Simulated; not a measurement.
Input:

Input:
```yaml
crystal:
  lattice:
    - [-1.58, 1.58, 1.58]
    - [1.58, -1.58, 1.58]
    - [1.58, 1.58, -1.58]
  atoms:
    - { symbol: W, position: [0.0, 0.0, 0.0] }
kpoints:
  mp_grid: { grid: [15, 15, 15] }
basis: { xc_grid: 2 }
hamiltonian:
  xc: pbe
  pseudopotentials: { paw: { folder: ./paw }, kind: paw }
scf:
  occupations: { method: gaussian, width: 0.1 }
relax:
  f_tol: 0.02
  max_steps: 150
  cell: {}
output: { eigenvalues: true }
```

Output (shortened):

```
Pseudopotential: W, paw, valence charge 14
Functional definition: PBE
Crystal: 1 atoms, lattice volume = 15.777 Å³
Basis set: ecut = 420 eV, 321 PW (Γ), exchange–correlation on 40×40×40 points (8 copies of the dense FFT grid, shifted against one another)
Bands: 11, of which v1, the nominal top of the filled ones, is band 7 counted from 1 (6 counted from 0)
Symmetry: 48 space group operations
Space group: Im-3m (ITA 229), of the structure as read, at distance tolerance 2.5e-5 Å
k-points: 120 of 3375
SCF iter   1: F=—  HF=-10386.102904 eV  |F-HF|=—  |Δ(HF+E_count)|=         —  Δρ=6.30e-2  dr2=5.32e-1  ethr=3.10e-3  ⟨swp⟩=5.0  Hψ=6881  notcnv=0
preconditioner: auto → none
SCF iter   2: F=—  HF=-10385.918637 eV  |F-HF|=—  |Δ(HF+E_count)|=   1.84e-1  Δρ=2.35e-2  dr2=3.80e-2  ethr=3.10e-3  ⟨swp⟩=2.8  Hψ=3194  notcnv=0  defer=9
SCF iter   3: F=—  HF=-10385.912651 eV  |F-HF|=—  |Δ(HF+E_count)|=   5.99e-3  Δρ=6.87e-3  dr2=2.29e-3  ethr=2.71e-4  ⟨swp⟩=2.8  Hψ=1952  notcnv=0  defer=9
SCF iter   4: F=—  HF=-10385.912575 eV  |F-HF|=—  |Δ(HF+E_count)|=   7.66e-5  Δρ=2.21e-4  dr2=1.73e-6  ethr=1.64e-5  ⟨swp⟩=1.0  Hψ=1311  notcnv=0  defer=9
SCF iter   5: F=—  HF=-10385.912577 eV  |F-HF|=—  |Δ(HF+E_count)|=   2.71e-6  Δρ=3.44e-5  dr2=6.91e-8  ethr=7.14e-10  ⟨swp⟩=6.3  Hψ=6494  notcnv=0
SCF iter   6: F=-10385.912577 eV  HF=-10385.912577 eV  |F-HF|=3.46e-10  |Δ(HF+E_count)|=   1.18e-8  Δρ=2.19e-6  dr2=4.81e-10  ethr=4.94e-10  ⟨swp⟩=2.0  Hψ=4291  notcnv=0
SCF 1 converged in 6 iterations: F = -10385.912577 eV  dr2 = 4.81e-10
relax step   1: F+E_penalty+E_count = -10385.91257739 eV  Δ(F+E_penalty+E_count) = +0.000e0 eV  max|allowed force component| = 0.000e0 eV/Å  Δτ_max = 0.0000 Å  P = +7.394 GPa  Ω = 15.777 Å³  (6 SCF iters, dr2 threshold 1.00e-7 eV, accepted)
Crystal: 1 atoms, lattice volume = 17.166 Å³
iter 1 solved again at ethr=3.05e-6 eV; its pass at ethr=3.10e-3 eV (dr2=4.27e-4 eV) is discarded
SCF iter   1: F=—  HF=-10385.863929 eV  |F-HF|=—  |Δ(HF+E_count)|=         —  Δρ=2.69e-3  dr2=4.23e-4  ethr=3.05e-6  ⟨swp⟩=1.1  Hψ=9412  notcnv=0
preconditioner: auto → none
SCF iter   2: F=—  HF=-10385.864313 eV  |F-HF|=—  |Δ(HF+E_count)|=   3.84e-4  Δρ=1.38e-3  dr2=1.06e-4  ethr=3.02e-6  ⟨swp⟩=1.0  Hψ=1320  notcnv=0
SCF iter   3: F=—  HF=-10385.864453 eV  |F-HF|=—  |Δ(HF+E_count)|=   1.41e-4  Δρ=9.14e-5  dr2=1.36e-6  ethr=7.57e-7  ⟨swp⟩=1.6  Hψ=1795  notcnv=0
SCF iter   4: F=—  HF=-10385.864450 eV  |F-HF|=—  |Δ(HF+E_count)|=   3.19e-6  Δρ=2.26e-5  dr2=2.69e-8  ethr=7.14e-10  ⟨swp⟩=5.3  Hψ=6335  notcnv=0
SCF iter   5: F=-10385.864450 eV  HF=-10385.864450 eV  |F-HF|=8.73e-11  |Δ(HF+E_count)|=   5.38e-9  Δρ=1.14e-6  dr2=1.86e-10  ethr=1.92e-10  ⟨swp⟩=2.0  Hψ=3953  notcnv=0
SCF 2 converged in 5 iterations: F = -10385.864450 eV  dr2 = 1.86e-10
relax step   2: F+E_penalty+E_count = -10385.86445018 eV  Δ(F+E_penalty+E_count) = +4.813e-2 eV  max|allowed force component| = 0.000e0 eV/Å  Δτ_max = 0.0000 Å  P = -16.503 GPa  Ω = 17.166 Å³  energy of the carried Pulay correction = -8.041e-4 eV  (5 SCF …
Crystal: 1 atoms, lattice volume = 16.182 Å³
iter 1 solved again at ethr=1.57e-6 eV; its pass at ethr=3.10e-3 eV (dr2=2.20e-4 eV) is discarded
SCF iter   1: F=—  HF=-10385.920318 eV  |F-HF|=—  |Δ(HF+E_count)|=         —  Δρ=1.89e-3  dr2=2.00e-4  ethr=1.57e-6  ⟨swp⟩=1.4  Hψ=9160  notcnv=0
preconditioner: auto → none
SCF iter   2: F=—  HF=-10385.920485 eV  |F-HF|=—  |Δ(HF+E_count)|=   1.67e-4  Δρ=9.76e-4  dr2=4.83e-5  ethr=1.43e-6  ⟨swp⟩=1.0  Hψ=1320  notcnv=0
SCF iter   3: F=—  HF=-10385.920548 eV  |F-HF|=—  |Δ(HF+E_count)|=   6.31e-5  Δρ=8.07e-5  dr2=1.01e-6  ethr=3.45e-7  ⟨swp⟩=1.4  Hψ=1636  notcnv=0
SCF iter   4: F=—  HF=-10385.920547 eV  |F-HF|=—  |Δ(HF+E_count)|=   3.31e-7  Δρ=1.51e-5  dr2=1.07e-8  ethr=7.21e-9  ⟨swp⟩=2.0  Hψ=1980  notcnv=0
SCF iter   5: F=—  HF=-10385.920547 eV  |F-HF|=—  |Δ(HF+E_count)|=   1.76e-9  Δρ=6.95e-7  dr2=7.21e-11  ethr=7.67e-11  ⟨swp⟩=2.3  Hψ=1764  notcnv=0
SCF iter   6: F=-10385.920547 eV  HF=-10385.920547 eV  |F-HF|=3.64e-12  |Δ(HF+E_count)|=  2.36e-11  Δρ=6.83e-8  dr2=4.78e-13  ethr=1.00e-12  ⟨swp⟩=5.0  Hψ=4711  notcnv=0
SCF 3 converged in 6 iterations: F = -10385.920547 eV  dr2 = 4.78e-13
relax step   3: F+E_penalty+E_count = -10385.92054749 eV  Δ(F+E_penalty+E_count) = -7.970e-3 eV  max|allowed force component| = 0.000e0 eV/Å  Δτ_max = 0.0000 Å  P = -0.725 GPa  Ω = 16.182 Å³  energy of the carried Pulay correction = -2.417e-4 eV  (6 SCF iters, accepted)
Crystal: 1 atoms, lattice volume = 16.145 Å³
iter 1 solved again at ethr=2.24e-9 eV; its pass at ethr=3.10e-3 eV (dr2=3.14e-7 eV) is discarded
SCF iter   1: F=—  HF=-10385.920656 eV  |F-HF|=—  |Δ(HF+E_count)|=         —  Δρ=7.35e-5  dr2=2.78e-7  ethr=2.24e-9  ⟨swp⟩=2.0  Hψ=8629  notcnv=0
preconditioner: auto → none
SCF iter   2: F=-10385.920656 eV  HF=-10385.920656 eV  |F-HF|=1.01e-7  |Δ(HF+E_count)|=   5.20e-7  Δρ=3.78e-5  dr2=7.11e-8  ethr=7.14e-10  ⟨swp⟩=2.5  Hψ=4024  notcnv=0
SCF 4 converged in 2 iterations: F = -10385.920656 eV  dr2 = 7.11e-8
relax step   4: F+E_penalty+E_count = -10385.92065626 eV  Δ(F+E_penalty+E_count) = -1.088e-4 eV  max|allowed force component| = 0.000e0 eV/Å  Δτ_max = 0.0000 Å  P = -0.025 GPa  Ω = 16.145 Å³  energy of the carried Pulay correction = -2.199e-4 eV  (2 SCF …
Crystal: 1 atoms, lattice volume = 16.145 Å³
iter 1 solved again at ethr=2.01e-9 eV; its pass at ethr=3.10e-3 eV (dr2=2.81e-7 eV) is discarded
SCF iter   1: F=—  HF=-10385.920884 eV  |F-HF|=—  |Δ(HF+E_count)|=         —  Δρ=8.06e-5  dr2=1.56e-7  ethr=2.01e-9  ⟨swp⟩=3.0  Hψ=11014  notcnv=0
preconditioner: auto → none
SCF iter   2: F=—  HF=-10385.920884 eV  |F-HF|=—  |Δ(HF+E_count)|=   3.94e-7  Δρ=4.12e-5  dr2=4.21e-8  ethr=1.11e-9  ⟨swp⟩=1.0  Hψ=1320  notcnv=0
SCF iter   3: F=—  HF=-10385.920884 eV  |F-HF|=—  |Δ(HF+E_count)|=   6.28e-8  Δρ=1.60e-6  dr2=4.22e-10  ethr=3.01e-10  ⟨swp⟩=2.3  Hψ=2014  notcnv=0
SCF iter   4: F=-10385.920884 eV  HF=-10385.920884 eV  |F-HF|=5.46e-12  |Δ(HF+E_count)|=  1.53e-10  Δρ=3.99e-7  dr2=8.73e-12  ethr=1.00e-12  ⟨swp⟩=3.8  Hψ=5639  notcnv=0
SCF 5 converged in 4 iterations: F = -10385.920884 eV  dr2 = 8.73e-12
relax step   5: F+E_penalty+E_count = -10385.92088422 eV  Δ(F+E_penalty+E_count) = -2.280e-4 eV  max|allowed force component| = 0.000e0 eV/Å  Δτ_max = 0.0000 Å  P = -0.023 GPa  Ω = 16.145 Å³  stress off target by 2.29e-2 GPa  SCF on the basis re-selected at …
basis re-selected at this cell: Δ(F+E_penalty+E_count) = -2.280e-4 eV, ΔP = +0.002 GPa vs the last step
SCF converged after 4 iterations
Stability not checked: this state was not tested for a lower state beside it, because too few of the mixer's solves of this state at the end of the SCF gave a …
Free energy (F): -10385.920884 eV
Harris-Foulkes:  -10385.920884 eV  (|F-HF|=5.46e-12)
Internal energy: -10385.919686 eV  (E = F + TS)
E sigma→0 (E₀):  -10385.920285 eV
Entropy (-TS):   -0.001198 eV (-1.198 meV/atom)
Fermi energy:    21.931290 eV
--- Per-component energies (eV) ---
  E_band       = -90.558177
  E_kinetic    = 420.763700
  E_local      = -554.027689  (includes V_loc(G=0)·N_el)
  E_nonlocal   = -25.518908
  E_hartree    = 230.800539
  E_xc         = -267.442328
  E_vxc        = -231.000518  (∫ρ·V_xc dr)
  E_paw        = -8577.763141  (= ΣΔE_a)
  E_vpaw       = -162.375950  (= ΣTr[D̂ρ^β])
  E_aug_tail   = 0.000148  (compensation charges beyond the density's cutoff)
  E_ewald      = -1612.732006
  E_smearing   = -0.001198  (= −TS)
  E_closure    = 0.000000  (closes the sum)
  Σ components = -10385.920884   (vs F -10385.920884, Δ=0.00e0)
  [band-id]    e_kinetic+e_local+e_nonlocal+2·e_hartree+e_vxc+e_vpaw+e_augmentation_tail = -90.558139   (vs E_band -90.558177, Δ=3.73e-5)
--- Forces (eV/Å), atoms counted from 1 ---
  atom   1  W      0.00000000     0.00000000     0.00000000
  max |Σ_I F_I| component: 0.0 eV/Å
--- Stress (GPa, compression-positive) ---
       -0.022947       0.000000       0.000000
        0.000000      -0.022947       0.000000
        0.000000       0.000000      -0.022947
  P = ⅓ Tr σ = -0.0229 GPa (-0.229 kbar)
--- Band table (eV; the first three rows and the last of 120) ---
  k-point 0: bands = ["-52.2037", "-15.7978", "-15.7978", "-15.7978", "12.4201", "20.7494", "20.7494", "20.7494", "24.1689", "24.1689", "36.4212"]
  k-point 1: bands = ["-52.1983", "-15.8545", "-15.8156", "-15.7981", "12.6308", "20.6228", "20.7205", "20.9530", "23.9704", "24.1715", "36.5967"]
  k-point 2: bands = ["-52.1833", "-16.0127", "-15.8655", "-15.7988", "13.2294", "20.2844", "20.5837", "21.5540", "23.6061", "24.1925", "36.9871"]
  k-point 119: bands = ["-51.9889", "-16.6522", "-16.6424", "-16.6424", "16.3214", "16.3506", "26.4913", "26.4913", "26.8840", "29.6825", "30.6711"]
--- Relaxed structure (4 steps of the walk, 3 accepted, 1 SCFs on fresh bases) ---
  F+E_penalty+E_count = -10385.92088422 eV   max|allowed force component| = 0.000e0 eV/Å   (the final SCF, on the basis selected at the relaxed cell)
  cell:  # Å, volume = 16.1453 Å³
    - [-1.592192560884176, 1.592192560884176, 1.592192560884176]
    - [1.592192560884176, -1.592192560884176, 1.592192560884176]
    - [1.592192560884176, 1.592192560884176, -1.592192560884176]
  atoms:
    - { symbol: W, position: [0.0, 0.0, 0.0] }
```

Cost: about 12 core-seconds (a rough figure) on shared cores.

The cell was relaxed with PBE under the symmetry of its start. No spin polarisation was allowed. Scalar-relativistic: spin–orbit coupling is off unless named, which matters more the heavier the elements.

Potentials: the earlier of the program's two PAW sets.

The program is a plane-wave DFT code.
